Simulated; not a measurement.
A run. Input:

Input:
```yaml
crystal:
  lattice:
    - [0.0, 2.2617807249, 2.2617807249]
    - [2.2617807249, 0.0, 2.2617807249]
    - [2.2617807249, 2.2617807249, 0.0]
  atoms:
    - { symbol: B, position: [0.0, 0.0, 0.0] }
    - { symbol: P, position: [0.75, 0.75, 0.75] }
kpoints:
  mp_grid: { grid: [8, 8, 8] }
hamiltonian:
  xc: hse06
  pseudopotentials: { paw: { folder: ./paw }, kind: paw }
scf:
  occupations: { method: fixed }
checkpoint: { read: static.run }
output: { bader: true, populations: true }
```

Output (shortened):

```
WARN checkpoint.read: basis.xc_grid differs: saved 2, current 1 (points along each axis for each point of the dense box …
WARN checkpoint.read: where the exact-exchange loop starts from the saved orbitals it accepts no state on its first cycle, because this run solves another …
Pseudopotential: B, paw, valence charge 3
Pseudopotential: P, paw, valence charge 5
Functional definition: HSE06
davidson cushion auto → on  (no smearing: the cushion is to keep the highest requested band from converging to the state above it …
Crystal: 2 atoms, lattice volume = 23.141 Å³
Basis set: ecut = 420 eV, 459 PW (Γ)
Bands: 8, of which v1, the nominal top of the filled ones, is band 4 counted from 1 (3 counted from 0)
Symmetry: 24 space group operations
Space group: F-43m (ITA 216), of the structure as read, at distance tolerance 2.8e-5 Å
k-points: 29 of 512 (time reversal used)
Exchange kernel: α = 0.2500, screened, ω = 0.2079 Å⁻¹, Wigner–Seitz truncation, v(0) = 1046.8218 eV·Å³, q-mesh 8×8×8, nearest image of the exchange supercell L …
Frozen-core exchange: fock
iter 1 solved again at ethr=1.26e-8 eV; its pass at ethr=1.00e-1 eV (dr2=1.00e-6 eV) is discarded
SCF iter   1: F=—  HF=-913.133633 eV  |F-HF|=—  |Δ(HF+E_count)|=         —  Δρ=6.61e-5  dr2=1.47e-6  ethr=1.26e-8  ⟨swp⟩=3.0  Hψ=1043  notcnv=0
preconditioner: auto → none
iter 2 solved again at ethr=1.85e-10 eV; its pass at ethr=1.26e-8 eV (dr2=1.48e-8 eV) is discarded
SCF iter   2: F=—  HF=-913.133633 eV  |F-HF|=—  |Δ(HF+E_count)|=   4.95e-7  Δρ=9.56e-6  dr2=1.47e-6  ethr=1.85e-10  ⟨swp⟩=3.0  Hψ=1368  notcnv=0
SCF iter   3: F=—  HF=-913.133646 eV  |F-HF|=—  |Δ(HF+E_count)|=   1.33e-5  Δρ=5.19e-5  dr2=8.67e-7  ethr=1.85e-10  ⟨swp⟩=4.0  Hψ=913  notcnv=0
SCF iter   4: F=-913.133645 eV  HF=-913.133645 eV  |F-HF|=3.81e-11  |Δ(HF+E_count)|=   3.19e-7  Δρ=2.04e-6  dr2=2.13e-8  ethr=1.85e-10  ⟨swp⟩=4.0  Hψ=993  notcnv=0
SCF 1 converged in 4 iterations: F = -913.133645 eV  dr2 = 2.13e-8
hybrid outer 1: dexx = +1.077e-9 eV, tail = 3.60e-8 eV
Crystal: 2 atoms, lattice volume = 23.141 Å³
Exchange kernel: α = 0.2500, screened, ω = 0.2079 Å⁻¹, Wigner–Seitz truncation, v(0) = 1046.8218 eV·Å³, q-mesh 8×8×8, nearest image of the exchange supercell L …
Frozen-core exchange: fock
SCF iter   1: F=—  HF=-913.133646 eV  |F-HF|=—  |Δ(HF+E_count)|=         —  Δρ=6.76e-6  dr2=1.43e-8  ethr=1.25e-8  ⟨swp⟩=2.0  Hψ=580  notcnv=0
preconditioner: auto → none
iter 2 solved again at ethr=2.51e-12 eV; its pass at ethr=1.67e-10 eV (dr2=2.01e-10 eV) is discarded
SCF iter   2: F=-913.133646 eV  HF=-913.133646 eV  |F-HF|=1.14e-11  |Δ(HF+E_count)|=   4.64e-9  Δρ=1.41e-6  dr2=5.37e-10  ethr=2.51e-12  ⟨swp⟩=3.1  Hψ=1324  notcnv=0
SCF 2 converged in 2 iterations: F = -913.133646 eV  dr2 = 5.37e-10
hybrid outer 2: dexx = +1.299e-9 eV, tail = 1.09e-9 eV, Δε = 9.42e-5 eV (about 2.11e-5 eV left of the loop's levels)
hybrid SCF converged: 2 outer / 6 inner (+0 warm-up), last move |dexx| = 1.30e-9 eV, tail = 1.09e-9 eV
Stability not checked (fock_operator)
Free energy (F): -913.133646 eV
Frozen-core exchange: fock
Harris-Foulkes:  -913.133646 eV  (|F-HF|=1.14e-11)
Internal energy: -913.133646 eV  (E = F + TS)
E sigma→0 (E₀):  -913.133646 eV
Fermi energy:    8.960440 eV
--- Per-component energies (eV) ---
  E_band       = 14.065235
  E_kinetic    = 121.119226
  E_local      = -59.983688  (includes V_loc(G=0)·N_el)
  E_nonlocal   = 39.050556
  E_hartree    = 16.975599
  E_xc         = -86.957029
  E_vxc        = -82.281020  (∫ρ·V_xc dr)
  E_exx        = -13.774250  (= α·E_x^exact, valence–valence)
  E_paw        = -643.073090  (= ΣΔE_a)
  E_vpaw       = -10.242545  (= ΣTr[D̂ρ^β])
  E_aug_tail   = 0.000005  (compensation charges beyond the density's cutoff)
  E_ewald      = -286.402765
  E_core_change = -0.088209  (= ΣΔE_core)
  E_smearing   =  0.000000  (= −TS)
  E_closure    = 0.000000  (closes the sum)
  Σ components = -913.133646   (vs F -913.133646, Δ=0.00e0)
  [band-id]    e_kinetic+e_local+e_nonlocal+2·e_hartree+e_vxc+2·e_exx+e_vpaw+e_augmentation_tail = 14.065231   (vs E_band 14.065235, Δ=-3.92e-6)
--- Band table (eV; the first three rows and the last of 29) ---
  k-point 0: bands = ["-8.2211", "8.9604", "8.9604", "8.9604", "13.3144", "13.3144"]
  k-point 1: bands = ["-7.9102", "6.9528", "8.5053", "8.5053", "13.8680", "13.9498"]
  k-point 2: bands = ["-6.9967", "3.6063", "7.7423", "7.7423", "13.9668", "14.7800"]
  k-point 28: bands = ["-2.4619", "-0.0951", "2.7092", "2.9278", "15.2827", "16.7420"]
  guard bands above this table: 2 of the run's 8 bands. The solve was not asked for them (output.publish_guard_bands: true or output.eigenvalues …
--- Löwdin populations: 2 sites ---
  site symbol       q [e]
     0      B      3.6418
     1      P      4.2958
  spilling = 0.007809 (of n_electrons = 8.000000)
--- Bader charges: 2 sites ---
  site symbol  charge [e]  shift [e]
     0      B      0.6548     0.0090
     1      P     -0.6548     0.0090
  shift: an alarm, by how much a part of what the PAW files miss would move the charge. Where it is large, compare
  with a run on PAW files of another source; a small one proves nothing
  estimated error of the sums over rays = 2.5e-4 e
```

Cost: very roughly 21 core-seconds on shared cores.

Symmetry was held in the HSE06 relaxation.

Potentials: the earlier of the program's two PAW sets. The files were generated under PBE; for other functionals the program regenerates the frozen cores, and for LDA and PBEsol the local potential too.

The program is a plane-wave DFT code.
